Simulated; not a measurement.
TlCl:
```cif
data_ClTl
_chemical_formula_sum 'Tl1 Cl1'
_space_group_name_H-M_alt 'P 1'
_space_group_IT_number 1
_cell_length_a 3.83042
_cell_length_b 3.83042
_cell_length_c 3.83042
_cell_angle_alpha 90.000
_cell_angle_beta 90.000
_cell_angle_gamma 90.000
loop_
_space_group_symop_operation_xyz
  'x, y, z'
loop_
_atom_site_label
_atom_site_type_symbol
_atom_site_fract_x
_atom_site_fract_y
_atom_site_fract_z
_atom_site_occupancy
Tl1 Tl 0.00000 0.00000 0.00000 1
Cl1 Cl 0.50000 0.50000 0.50000 1
```

Relaxed with r²SCAN+D4.

Q: Decompose the optical modes at the zone centre into irreducible representations, and say which are infrared and Raman allowed.

A: Point group m-3m: Γ_opt = T1u. Infrared: T1u. Raman: none.

Q: Assign frequencies (DFPT, DFT-r²SCAN+D4 with PAW potentials; without the LO–TO term).

A: T1u 50 cm⁻¹.

Space group Pm-3m (CsCl type). The r²SCAN+D4 relaxation kept the symmetry of its start; phonons on a q-mesh show no instability. Spin–orbit coupling is left out wherever it is not named.

Potentials: the later of the program's two PAW sets.
